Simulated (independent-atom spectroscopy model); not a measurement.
Simulated ion backscattering from a thin film (Rutherford cross sections with L'Ecuyer screening, mean atomic weights, no energy loss or resonances); ideal resolution, and atoms about as light as the ion give no peak. Conditions: 2.3 MeV ⁴He ions, scattering angle 120°.

Q: Which composition gives this spectrum?

```
energy (keV)  relative intensity
        2109                10.7
        2163               100.0
```

In this model the signal per atom, relative to the largest, is 0.536 for the peak at 2109, 1.00 for the peak at 2163.

A. LaPt₃
B. La₃Pt₄
C. LaPt₂
D. LaPt₅

A: D. Assignments: 2109 La, 2163 Pt. Intensity over signal per atom gives La 10.7/0.536 ≈ 20, Pt 100.0/1.00 ≈ 100, in the ratio 1 : 5.
